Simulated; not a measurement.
In DFT-r²SCAN with PAW potentials, AlRu$_{2}$C in the hexagonal phase (P6_3/mmc; Al on 2d, Ru on 4f, C on 2a) relaxes to a = 2.878 Å, c = 13.354 Å. Al has 12 nearest neighbours from 2.65 Å (anticuboctahedral); C has 6 nearest neighbours from 2.10 Å (octahedral). Its formation energy from the elements is 0.037 eV/atom, with no fitted shifts.

Electronic character: metallic (no gap). Gap from r²SCAN with spin–orbit coupling: none (metallic).

The relaxed-ion elastic constants in GPa are C11 = 304, C12 = 151, C13 = 192, C33 = 455, C44 = 70.2. The elastic constants imply a Debye temperature near 445 K.

The start of the workflow was typed in or built on a structure type; neither database checked (COD, Materials Project) lists it. Its standing as an ambient phase is unchecked. Symmetry was held in the r²SCAN relaxation; its stability against distortions is not shown here. The run is not spin-polarised. As this level gives no gap, shear constants depend on the k-mesh and smearing (Fermi–Dirac, 0.1 eV here). On the denser mesh and wider smearing of the elastic run this cell carries a stress of 0.3 GPa. The references are the lowest solids computed at this level, not always the standard phases. Scalar-relativistic: spin–orbit coupling is off unless named, which matters more the heavier the elements.

Potentials: the later of the program's two PAW sets.
